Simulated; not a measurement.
**LiAcS2 (NaFeO2-type structure), explained**

Computed with an electronic-structure code (plane waves, PAW, 600 eV cutoff): PBEsol, scalar-relativistic, no spin polarisation, Γ-centred 6×6×6 mesh, 0.05 eV Gaussian smearing; PAW files: the program's generated set soft_2.

The cell came from substitution into a structure type; whether the compound takes it is for experiment to say.

The relaxed structure (symmetry read at 0.01 Å). Symmetry: R-3m, No. 166, trigonal system. Conventional cell: a = 4.264 Å, b = 4.264 Å, c = 18.278 Å, α = 90.00°, β = 90.00°, γ = 120.00°. Around Li (site symmetry -3m) lie 6 S at 2.85 Å. Ac (site symmetry -3m) has 6 S at 2.95 Å as nearest neighbours. S (site symmetry 3m) has 3 Li at 2.85 Å and 3 Ac at 2.95 Å as nearest neighbours. (Shells end 15 % past the nearest neighbour.)

Results at this level of theory:

```
Volume                                                : 23.99 Å³/atom
Band gap                                              : 2.20 eV
Smallest direct gap                                   : 2.71 eV
f electrons (orthogonalised atomic orbitals)          : Ac 0.59
Formation energy from the elements (0 K, uncorrected) : -1.79 eV/atom
Bulk modulus (Birch–Murnaghan)                        : 38 GPa
Pressure derivative B0′                               : 4.8
```

Task: Should it be a metal or an insulator?

Result: Formal charges Li⁺, Ac³⁺, S²⁻ balance and leave closed shells on every ion, so a band insulator is expected, and the gap is 2.20 eV.

Task: What kind of gap is it?

Result: It is indirect: 2.20 eV, against 2.71 eV for the smallest direct gap. Within 0.6 eV of the edges the projected states are 85 % S 3p at the top of the valence band and 78 % Ac 6d at the bottom of the conduction band. The lowest excitation takes an electron from S back to Ac, as in polar semiconductors.

Task: What fixes the bond lengths?

Result: Shannon's ionic radii give a check on the bond lengths: Li⁺ with 6 neighbours 0.76 Å + S²⁻ 1.84 Å = 2.60 Å against a computed mean of 2.85 Å; Ac³⁺ with 6 neighbours 1.12 Å + S²⁻ 1.84 Å = 2.96 Å against a computed mean of 2.95 Å. The largest miss is 9 %; bonds longer than the sum point to crowding of the anions, a structure that doesn't suit these ions, or a functional that overestimates volumes.

Task: How stiff is it, in energy terms?

Result: B0·V0 = 37.7 GPa × 23.95 Å³ = 5.63 eV/atom sets the scale: near the minimum ΔE ≈ ½ B0 V0 x², with x = V/V0 − 1, and a pressure of 0.4 GPa squeezes the volume by about 1 %. At the ends of the curve: x = −3.9 % predicts 4.2 meV/atom and the run gives 4.5; x = +4.1 % predicts 4.8 meV/atom and the run gives 4.5. The curve is steeper than the parabola on the compressed side and flatter on the expanded side: the bulk modulus rises with pressure.

Kohn–Sham gaps of semilocal functionals lie under measured ones, often by a third or more. Scalar-relativistic only: spin–orbit splittings of the heavy atoms' levels are missing.

Wall-clock times with 4 atoms in the input, where recorded: PBEsol fixed-volume relaxation (4 runs), 16 to 19 s each; PBEsol single point, 19 s. They ran on 4 threads of Arm Neoverse N1. Launch command: `dft run input.yaml --threads 4 --pin off --max-ram 4096MiB --backend cpu --events-out ev --progress --plain --runs-dir out`. Each time covers all that its run computed. The hosts were shared, and the program was a development build.
